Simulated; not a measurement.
# Swapping elements in the structure of SiO2

Level of theory: DFT LDA, scalar-relativistic, plane waves, PAW. Settings: 420 eV cutoff, 6×6×4 k-mesh, Gaussian smearing of 0.02 eV, no spin polarisation.

The relaxed crystal:

Space group P6_322 (No. 182). a = 5.015 Å, b = 5.015 Å, c = 8.539 Å, α = 90.00°, β = 90.00°, γ = 120.00°
| atom | site | symmetry | x | y | z |
| --- | --- | --- | --- | --- | --- |
| Si | 4f | 3.. | 0.6667 | 0.3333 | 0.9370 |
| O | 6g | .2. | 0.0000 | 0.4121 | 0.0000 |
| O | 2c | 3.2 | 0.6667 | 0.3333 | 0.7500 |

Each substitution replaces an element on all its sites; cell and atoms are then relaxed within the symmetry of the start. The crystals needn't be the stable forms of their compositions. Lengths are those of the primitive cell. Mesh and smearing follow each crystal's size and gap, and all runs are without spin polarisation. Gaps are Kohn–Sham gaps over the whole zone.

Spin-orbit coupling is left out, which matters for the bands and energies of heavy elements.

| change | formula | V (Å³/atom) | a (Å) | b (Å) | c (Å) | gap (eV) | space group |
| --- | --- | --- | --- | --- | --- | --- | --- |
| none | SiO2 | 15.50 | 5.015 | 5.015 | 8.539 | 5.41 | P6_322 (182) |
| O→S, Si→Pb | PbS2 | 38.11 | 6.287 | 6.287 | 13.360 | metal | P6_322 (182) |
| O→S | SiS2 | 26.90 | 5.824 | 5.824 | 10.988 | 1.39 | P6_322 (182) |

Timing: 4 of the runs behind this (inputs of 12 atoms) needed 13 to 63 s of wall time each, on 2 threads of Arm Neoverse V2 or Intel Xeon 6975P-C (Granite Rapids). Launch command: `dft run input.yaml --threads 2 --pin off --max-ram 5120MiB --backend cpu --events-out ev --progress --plain --runs-dir out`. The hosts were shared with other jobs. The program was a development build.
